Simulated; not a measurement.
**TeAs: how the k-point mesh moves the results**

Theory: DFT PBEsol, scalar-relativistic, plane waves, PAW.

```xyz
2
Lattice="-0.0543 2.9291 2.9167 2.9274 -0.0540 2.9164 2.9494 2.9508 -0.0760" Properties=species:S:1:pos:R:3 pbc="T T T"
Te    2.9139    2.9536    2.8702
As   -0.0102   -0.0510    0.0222
```

The plane-wave cutoff is 420 eV and the occupation rule is Gaussian smearing, 0.1 eV. The spin treatment is unpolarised.

The atoms stay fixed while the k-point mesh is varied. ΔE is the energy extrapolated to zero smearing, less that of the reference run (8×8×8). The cell was strained and its atoms displaced at random, so that forces don't vanish. The meshes are Γ-centred. Spin–orbit coupling is left out. Pressure is positive in compression.

Times are rough; the reference took 20 s on 1 thread of Oxide Virtual Turin-like Processor (Zen 5), with other jobs on the host, peak memory 0.59 GiB.

| mesh | ΔE (meV/atom) | P (GPa) | largest change of a force component (eV/Å) | irreducible points | wall time (s) |
| --- | --- | --- | --- | --- | --- |
| 1×1×1 | 5234 | 53.01 | 0.536 | 1 | 1.1 |
| 2×2×2 | 934 | 2.03 | 2.305 | 8 | 1.4 |
| 4×4×4 | ? | ? | ? | ? | ? |
| 6×6×6 | -3.13 | -2.93 | 0.054 | 112 | 10 |
| 8×8×8 | 0.00 | -2.28 | 0.000 | 260 | 20 |

(1) Fill in the withheld rows.

Results:

(1) The withheld rows:

```tsv
mesh	ΔE (meV/atom)	P (GPa)	largest change of a force component (eV/Å)	irreducible points	wall time (s)
4×4×4	-26.8	-2.58	0.046	36	3.1
```